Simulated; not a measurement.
BaGaSiH in space group P3m1 (No. 156; Ba on 1a, Ga on 1c, Si on 1b, H on 1c) at seven volumes, PBE in a plane-wave PAW code, shape and atoms relaxed at each. One row is withheld.

```json
[
 {"V (Å³/atom)": "19.070", "P (GPa)": "5.13"},
 {"V (Å³/atom)": "19.698", "P (GPa)": "?"},
 {"V (Å³/atom)": "20.327", "P (GPa)": "1.46"},
 {"V (Å³/atom)": "20.956", "P (GPa)": "0.00"},
 {"V (Å³/atom)": "21.584", "P (GPa)": "-1.26"},
 {"V (Å³/atom)": "22.213", "P (GPa)": "-2.34"},
 {"V (Å³/atom)": "22.842", "P (GPa)": "-3.25"}
]
```

### Question
Fit the shown pressures and predict the withheld one.

### Answer
P = (3/2)B₀(x^(7/2) − x^(5/2))[1 + (3/4)(B′ − 4)(x − 1)] with x = (V₀/V)^(2/3). Least squares on the six rows gives V₀ = 20.954 Å³/atom, B₀ = 45.0 GPa, B′ = 4.05. At V = 19.698, x = 1.0421 and P = 3.15 GPa. The run itself gave 3.16 GPa.

The first step of the workflow began from a Materials Project structure, measured or hypothetical; the Crystallography Open Database files this formula in space group No. 156, but the cells were not matched. Whether it is the stable phase at ambient conditions was not checked. The PBE relaxation kept the symmetry of its start; whether a distortion lowers the energy is not shown. Spin–orbit coupling is left out wherever it is not named.

Potentials: the later of the program's two PAW sets.
